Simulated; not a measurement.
Relaxed candidate structures of WO2:

A. P4₂/mnm (No. 136), tP6, rutile type; a = b = 4.9549 Å, c = 2.6710 Å, α = β = γ = 90.00°; W 2a (0.000, 0.000, 0.000); O 4g (0.220, 0.220, 0.500)

B. Cmc2₁ (No. 36), oS12; a = 5.1723 Å, b = 5.4413 Å, c = 4.6482 Å, α = 90.00°, β = 90.00°, γ = 90.00°; W 4a (0.000, 0.121, 0.775); O 8b (0.241, 0.133, 0.435)

Question: Put the candidates in order of energy per atom, lowest first, for PBEsol (plane waves to 420 eV, PAW, scalar-relativistic).

Answer: A (reference, the lowest of the structures calculated here), B (+0.12 eV/atom)

Each run could gain symmetry but not lose that of its start, so entries can be saddle points. From databases, or of a type measured for this composition: P4₂/mnm, tP6, rutile type; the others are generated cells (placed on structure types, drawn at random, substituted or restacked) that were not matched to a known phase here. Static energies at zero pressure. No spin polarisation in the result. The d or f electrons are treated with no Hubbard U. Spin-orbit coupling is missing; with elements this heavy it can move band edges by tenths of an eV or more.
